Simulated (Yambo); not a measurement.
```
CELL_PARAMETERS angstrom
      3.46021     0.00000     0.00000
      0.00000     3.46021     0.00000
      0.00000     0.00000    15.80000
ATOMIC_POSITIONS crystal
  S  0.00000 0.50000 0.91015
  S  0.50000 0.00000 0.08985
  Ge 0.00000 0.00000 0.00000
```

Response from Yambo on PBEsol (pw.x of Quantum ESPRESSO, ONCV potentials, without SOC) bands: 18×18×1 mesh, 48 bands, 2 Ry local-field block, 0.2 eV broadening.

Q: Give the static in-plane polarisability without and with local fields.

A: 
| field along | α(0), independent particles (Å) | α(0), RPA with local fields (Å) | screening length 2πα (Å) |
|---|---|---|---|
| x | 2.62 | 2.23 | 14.0 |
Electronic (clamped-ion) response only. PBEsol gaps are usually too small, which raises these values. Convergence of the RPA response with its 18×18×1 mesh was not tested.

Geometry relaxed with PBEsol.

This is a model layer cut from the bulk structure; whether it is stable on its own was not checked.
